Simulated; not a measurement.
Level of theory: DFT PBE, scalar-relativistic, plane waves, PAW.

Plane waves to 420 eV, a k mesh through Γ of 12×12×8 on the computed 3-atom cell and Gaussian smearing (0.10 eV); no spin polarisation.

Structure with the computed forces (eV/Å) in the last three columns:

```xyz
3
Lattice="3.7211 0.0000 0.0000 -1.8605 3.2226 0.0000 0.0000 0.0000 5.0664" Properties=species:S:1:pos:R:3:forces:R:3 pbc="T T T" pressure_GPa=41.69
Te    0.0000    0.0000    4.0076    0.0000    0.0000   -5.8890
Pd    0.0000    2.1484    0.0494    0.0000    0.0000    0.9620
Se    1.8605    1.0742    1.0094    0.0000    0.0000    4.9270
```

Stress tensor (GPa, compression positive):

```
47.48  0.00  0.00
 0.00 47.48  0.00
 0.00  0.00 30.10
```

 The cell holds layers, and where no dispersion correction was added their binding is poorly described.

The PBE single point behind this (3 atoms in its input) took 35 s (wall time) on one thread (processor not recorded). The program was a development build.
